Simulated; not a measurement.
**Question.** Each is relaxed and computed with PBEsol (plane waves, PAW). Which is the only metal?
A) BAs, P6_222 (B on 3d, As on 3c)
B) GaAs, P4_2/mnm (Ga on 4g, As on 4f)
C) MnS, nearly rock salt
D) InAs, nearly rock salt

**Answer.** D, InAs, nearly rock salt. InAs: metal; MnS: gap 0.34 eV (indirect); BAs: gap 0.31 eV (indirect); GaAs: gap 0.48 eV. Spin orders computed, not proven ground states: MnS, nearly rock salt antiferromagnetic. Typed or built starts, not in the databases checked: BAs, P6_222 (B on 3d, As on 3c); GaAs, P4_2/mnm (Ga on 4g, As on 4f). Not the usual ambient phase: InAs, nearly rock salt; BAs, P6_222 (B on 3d, As on 3c); GaAs, P4_2/mnm (Ga on 4g, As on 4f). All cells were relaxed under the symmetry of their starts (and spin orders); stability against distortions was not tested throughout. Spin–orbit coupling is left out wherever it is not named.

Potentials: the later of the program's two PAW sets.
